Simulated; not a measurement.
Starting cell, hypothetical Au (diamond):

```
CELL_PARAMETERS angstrom
      0.00000     6.16172     6.16172
      3.08086     3.08086     6.16172
      3.08086     3.08086     0.00000
ATOMIC_POSITIONS crystal
  Au 0.00000 0.75000 0.75000
  Au 0.50000 0.75000 0.75000
  Au 0.00000 0.50000 0.50000
  Au 0.50000 0.50000 0.50000
```

The atoms move by Q₁u₁ + Q₂u₂, where u₁ and u₂ are phonon patterns at X = (0.5, 0.5, 0.0) with harmonic wavenumbers 31i cm⁻¹ and 31i cm⁻¹; the cell is fixed. The undisplaced cell, held in its symmetry, isn't the lowest point of the map. (q is in reciprocal vectors of the primitive cell; the cell shown is doubled to hold the pattern.)

```tsv
atom	u₁	u₂
Au1	(-0.995, -0.096, 0.000)	(-0.096, 0.995, 0.000)
Au2	(0.995, 0.096, 0.000)	(0.096, -0.995, 0.000)
Au3	(-0.096, -0.995, 0.000)	(0.995, -0.096, 0.000)
Au4	(0.096, 0.995, 0.000)	(-0.995, 0.096, 0.000)
```

These are PBE (plane waves to 420 eV, PAW, scalar-relativistic) values and carry that method's errors. k mesh 11×11×11 (Γ-centred), Fermi-Dirac smearing 0.05 eV. The energy includes the smearing's −TS. With partly filled bands, energies and forces of such displacements shift with the k mesh and the smearing. Au was placed on the diamond prototype; in this space group it isn't among the measured cells at hand, so it is a hypothetical phase, unless it forms under other conditions; the measured ambient cells at hand have space group No. 225. Au was relaxed with its symmetry unable to fall. Spin-orbit coupling is left out, though Au is heavy. The last digit holds for this mesh only.

Changes of ΔE (meV/cell) from the point Q₁ = 0.000 Å, Q₂ = 0.000 Å when one coordinate moves alone (two changes are said to add if the coupling is within 5 % of the smaller one, nearly so within 20 %):

```json
[
 {"point": "Q₁ = 0.000 Å, Q₂ = -0.594 Å", "change": "-187.5"},
 {"point": "Q₁ = 0.000 Å, Q₂ = -0.396 Å", "change": "-147.6"},
 {"point": "Q₁ = 0.000 Å, Q₂ = -0.198 Å", "change": "-49.6"},
 {"point": "Q₁ = -0.594 Å, Q₂ = 0.000 Å", "change": "-187.5"},
 {"point": "Q₁ = -0.396 Å, Q₂ = 0.000 Å", "change": "-147.6"},
 {"point": "Q₁ = -0.198 Å, Q₂ = 0.000 Å", "change": "-49.6"},
 {"point": "Q₁ = 0.198 Å, Q₂ = 0.000 Å", "change": "-49.6"},
 {"point": "Q₁ = 0.396 Å, Q₂ = 0.000 Å", "change": "-147.6"},
 {"point": "Q₁ = 0.594 Å, Q₂ = 0.000 Å", "change": "-187.5"},
 {"point": "Q₁ = 0.000 Å, Q₂ = 0.198 Å", "change": "-49.6"},
 {"point": "Q₁ = 0.000 Å, Q₂ = 0.396 Å", "change": "-147.6"},
 {"point": "Q₁ = 0.000 Å, Q₂ = 0.594 Å", "change": "-187.5"}
]
```

Do the two effects add at Q₁ = 0.594 Å, Q₂ = -0.198 Å? Give the computed change.

The sum of the single changes is -187.5 + (-49.6) = -237.1; the calculation gives -86.1, so the coupling contributes 151.0 (over 20 % of the smaller single change, not additive).

What is the change at Q₁ = 0.594 Å, Q₂ = 0.396 Å, where both move, and how far is it from the sum?

The sum of the single changes is -187.5 + (-147.6) = -335.1; the calculation gives 6.9, so the coupling contributes 342.0 (over 20 % of the smaller single change, not additive).

Do the two effects add at Q₁ = -0.198 Å, Q₂ = 0.594 Å? Give the computed change.

The sum of the single changes is -49.6 + (-187.5) = -237.1; the calculation gives -154.0, so the coupling contributes 83.1 (over 20 % of the smaller single change, not additive).

(For displaced atoms, the force is minus the slope of the energy, and its curvature is a force constant, which sets phonon frequencies.)
